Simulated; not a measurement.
Unnamed-code input:

Unnamed-code input:
```yaml
crystal:
  lattice:
    - [1.3822683866, 0.7980530251, 4.5485783158]
    - [-1.3822683866, 0.7980530251, 4.5485783158]
    - [0.0, -1.5961060502, 4.5485783158]
  atoms:
    - { symbol: Pd, position: [0.0, 0.0, 0.0] }
    - { symbol: Pt, position: [0.5, 0.5, 0.5] }
kpoints:
  mp_grid: { grid: [17, 17, 17] }
  band_path:
    path:
      - [[0.0, 0.0, 0.0], [0.5, 0.5, 0.5], [0.8128112766, 0.1871887234, 0.5]]  # Γ-T-H_2
      - [[0.5, -0.1871887234, 0.1871887234], [0.5, 0.0, 0.0], [0.0, 0.0, 0.0], [0.3435943617, -0.3435943617, 0.0]]  # H_0-L-Γ-S_0
      - [[0.6564056383, 0.0, 0.3435943617], [0.5, 0.0, 0.5], [0.0, 0.0, 0.0]]  # S_2-F-Γ
    npoints: 16
hamiltonian:
  xc: r2scan
  pseudopotentials: { kind: paw }
scf:
  n_extra_bands: 8
  convergence: { dr2_threshold: 0.0000000001 }
  occupations: { method: gaussian, width: 0.1 }
checkpoint: { write: metal.run }
output:
  forces: true
  stress: true
  eigenvalues: true
  cutoff_correction: 700 eV
  dos:
    e_range: [-15.0, 12.0]
    de: 0.05
    nscf_kmesh: { grid: [26, 26, 26] }
    projected: { site_lists: { cell: [Pd, Pt] } }
```

Output (shortened):

```
basis.fft_grid_basis auto: the FFT boxes are laid along the combinations [[1, 0, -1], [0, 1, -1], [0, 0, 1]] of the cell's own vectors, 2.765, 2.765 and 4.820 …
Pseudopotentials: kind: paw
Pseudopotential: Pd, paw, valence charge 18
Pseudopotential: Pt, paw, valence charge 18
Functional definition: r2SCAN
Crystal: 2 atoms, lattice volume = 30.106 Å³
Basis set: ecut = 500 eV, 761 PW (Γ), FFT grids on a1−a3, a2−a3, a3, exchange–correlation on 96×96×144 points (64 copies of the dense FFT grid, shifted against one another)
Bands: 26, of which v1, the nominal top of the filled ones, is band 18 counted from 1 (17 counted from 0)
Symmetry: 12 space group operations
Space group: R-3m (ITA 166), of the structure as read, at distance tolerance 3.1e-5 Å
k-points: 489 of 4913
PAW frozen core: Pd, regenerated for the run's functional
PAW frozen core: Pt, regenerated for the run's functional
Initial wavefunctions: pseudopotential atomic-orbital guess
Eigensolver: davidson
Functional: x = r2scan, c = r2scan; τ floored in thin density (d = 2e-4 eV/Å³)
SCF iter   1: F=—  HF=-19522.615445 eV  |F-HF|=—  |Δ(HF+E_count)|=         —  Δρ=1.67e-2  dr2=5.82e-2  dr2_τ=2.08e-2  ethr=1.77e-3  ⟨swp⟩=5.1  Hψ=54298  notcnv=0  defer=34
all-band conjugate gradients solve this SCF's bands
preconditioner: auto → Kerker (q_TF=auto, 2.811 Å⁻¹)
SCF iter   2: F=—  HF=-19522.625788 eV  |F-HF|=—  |Δ(HF+E_count)|=   1.03e-2  Δρ=7.85e-3  dr2=9.34e-3  dr2_τ=2.27e-3  ethr=1.62e-4  ⟨swp⟩=2.0  Hψ=18553  notcnv=0  defer=974
SCF iter   3: F=—  HF=-19522.627024 eV  |F-HF|=—  |Δ(HF+E_count)|=   1.24e-3  Δρ=3.82e-3  dr2=4.01e-3  dr2_τ=5.36e-4  ethr=2.59e-5  ⟨swp⟩=1.0  Hψ=11731  notcnv=0  defer=974
SCF iter   4: F=—  HF=-19522.627095 eV  |F-HF|=—  |Δ(HF+E_count)|=   7.05e-5  Δρ=1.72e-3  dr2=1.09e-3  dr2_τ=7.79e-5  ethr=1.11e-5  ⟨swp⟩=1.0  Hψ=11731  notcnv=0  defer=974
SCF iter   5: F=—  HF=-19522.627102 eV  |F-HF|=—  |Δ(HF+E_count)|=   7.56e-6  Δρ=5.28e-4  dr2=9.93e-5  dr2_τ=7.14e-6  ethr=3.03e-6  ⟨swp⟩=1.5  Hψ=12956  notcnv=0  defer=974
SCF iter   6: F=—  HF=-19522.627157 eV  |F-HF|=—  |Δ(HF+E_count)|=   5.45e-5  Δρ=1.62e-4  dr2=7.13e-6  dr2_τ=4.65e-7  ethr=2.76e-7  ⟨swp⟩=2.1  Hψ=14256  notcnv=0  defer=974
SCF iter   7: F=—  HF=-19522.627162 eV  |F-HF|=—  |Δ(HF+E_count)|=   5.12e-6  Δρ=3.55e-5  dr2=5.56e-7  dr2_τ=3.36e-8  ethr=1.98e-8  ⟨swp⟩=2.0  Hψ=16680  notcnv=0  defer=974
SCF iter   8: F=—  HF=-19522.627166 eV  |F-HF|=—  |Δ(HF+E_count)|=   4.38e-6  Δρ=1.06e-5  dr2=3.63e-8  dr2_τ=1.06e-9  ethr=1.55e-9  ⟨swp⟩=2.0  Hψ=14924  notcnv=0  defer=974
SCF iter  10: F=-19522.627166 eV  HF=-19522.627166 eV  |F-HF|=3.27e-11  |Δ(HF+E_count)|=  5.28e-10  Δρ=4.14e-7  dr2=5.82e-11  dr2_τ=2.99e-12  ethr=1.00e-12  ⟨swp⟩=7.0  Hψ=60724  notcnv=0
SCF 1 converged in 10 iterations: F = -19522.627166 eV  dr2 = 5.82e-11
NSCF: frozen V_eff on 115 k-points
NSCF: frozen V_eff on 1652 k-points
SCF converged after 10 iterations
Free energy (F): -19522.627166 eV
Harris-Foulkes:  -19522.627166 eV  (|F-HF|=3.27e-11)
Internal energy: -19522.608894 eV  (E = F + TS)
E sigma→0 (E₀):  -19522.618030 eV
Entropy (-TS):   -0.018272 eV (-9.136 meV/atom)
Estimated correction to a cutoff of 700 eV: -0.007477 eV
Fermi energy:    21.082713 eV
--- Per-component energies (eV) ---
  E_band       = -309.441281
  E_kinetic    = 1152.946085
  E_local      = -3244.068125  (includes V_loc(G=0)·N_el)
  E_nonlocal   = 419.724095
  E_hartree    = 1269.470927
  E_xc         = -410.537260
  E_vxc        = -570.153015  (∫ρ·V_xc dr)
  E_paw        = -13251.975103  (= ΣΔE_a)
  E_vpaw       = -645.476690  (= ΣTr[D̂ρ^β])
  E_aug_tail   = 0.000248  (compensation charges beyond the density's cutoff)
  E_vtau       = 38.644347  (kinetic-family band-sum trace: ∫τ·v_τ [+ j·A + Jᵃ·Aᵃ] dr)
  E_ewald      = -5457.486181
  E_core_change = -0.683581  (= ΣΔE_core)
  E_smearing   = -0.018272  (= −TS)
  E_closure    = 0.000000  (closes the sum)
  Σ components = -19522.627166   (vs F -19522.627166, Δ=0.00e0)
  [band-id]    e_kinetic+e_local+e_nonlocal+2·e_hartree+e_vxc+e_vpaw+e_augmentation_tail+e_vtau = -309.441200   (vs E_band -309.441281, Δ=8.09e-5)
--- Forces (eV/Å), atoms counted from 1 ---
  atom   1  Pd     0.00000000     0.00000000     0.00000000
  atom   2  Pt     0.00000000     0.00000000     0.00000000
  max |Σ_I F_I| component: 0.0 eV/Å
--- Stress (GPa, compression-positive) ---
       -0.001094       0.000000       0.000000
        0.000000      -0.001094       0.000000
        0.000000       0.000000       0.001808
  P = ⅓ Tr σ = -0.0001 GPa (-0.001 kbar)
  The stress holds the Pulay correction. Without it, at fixed plane waves, as pw.x and ABINIT print it: P = -0.1787 GPa
  The stress includes an estimate of the error left by incomplete SCF convergence (largest component -0.0001 GPa).
--- Band table (eV; the first three rows and the last of 489) ---
  k-point 0: bands = ["-79.2897", "-65.4076", "-32.8619", "-32.7362", "-32.7362", "-30.3487", "-30.1154", "-30.1154", "12.0141", "14.9154", "17.4381", "17.4381", "17.7618", "17.9898", "17.9898", "19.6106", "19.6106", "21.0791", "21.0791", "21.5922", "27.9960", "36.9342", "37.8989", "42.0165", "42.0165", "42.5990"]
  k-point 1: bands = ["-79.2888", "-65.4064", "-32.8596", "-32.7500", "-32.7396", "-30.3480", "-30.1262", "-30.1180", "12.1478", "15.0107", "17.3644", "17.5250", "17.8040", "17.9288", "18.0445", "19.5466", "19.6248", "20.2596", "21.0411", "22.5156", "28.0039", "37.1259", "38.0372", "41.4604", "41.9208", "42.1631"]
  k-point 2: bands = ["-79.2863", "-65.4029", "-32.8529", "-32.7894", "-32.7492", "-30.3462", "-30.1571", "-30.1256", "12.5371", "15.2810", "17.1660", "17.7076", "17.7733", "17.9783", "18.2013", "19.3590", "19.3822", "19.6765", "20.9334", "23.6952", "28.0659", "37.5260", "38.3857", "40.2413", "40.9440", "41.6148"]
  k-point 488: bands = ["-79.2888", "-65.4065", "-32.8425", "-32.7499", "-32.7393", "-30.3697", "-30.1264", "-30.1185", "13.1749", "15.5455", "17.2277", "17.4884", "17.8171", "17.8700", "18.3776", "18.4629", "19.5655", "19.6395", "20.0602", "20.2370", "35.1551", "36.1458", "38.2852", "40.0127", "43.4626", "43.4791"]
  band table: 26 of 26 bands, residual norms ≤ 1.0e-3 eV
```

Cost: about 2.6 core-minutes (a rough figure) on shared cores.

The first step of the workflow began from a Materials Project structure, measured or hypothetical; the Crystallography Open Database copy checked does not list it. With Pd and Pt taken as one species the cell has the higher symmetry Fm-3m, so it may be an ordered model of a mixed-site phase. Whether it is the stable phase at ambient conditions was not checked. The cell was relaxed with r²SCAN under the symmetry of its start; its stability against distortions is not shown here. The run is not spin-polarised. Axis ratios of metals converge slowly with the k-mesh, so a and c are less sure than the volume. Spin–orbit coupling is left out wherever it is not named.

Potentials: the later of the program's two PAW sets.

The unnamed code is a plane-wave DFT program.
